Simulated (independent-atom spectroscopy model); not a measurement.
## Ion backscattering of Cs₆Si₂O₇

Material: Cs₆Si₂O₇, density 4.836 g/cm³ (from a DFT-relaxed cell). Simulated ion backscattering from a thin film (Rutherford cross sections with L'Ecuyer screening, mean atomic weights, no energy loss or resonances); ideal resolution, and atoms about as light as the ion give no peak.

Conditions: 0.3 MeV ¹H ions, scattering angle 165°.

```
energy (keV)  assignment  relative intensity  kinematic factor  cross section (b/sr)
       234.1           O                 2.5            0.7805                 0.944
       260.5          Si                 2.2            0.8684                  2.90
       291.2          Cs               100.0            0.9706                  43.5
```
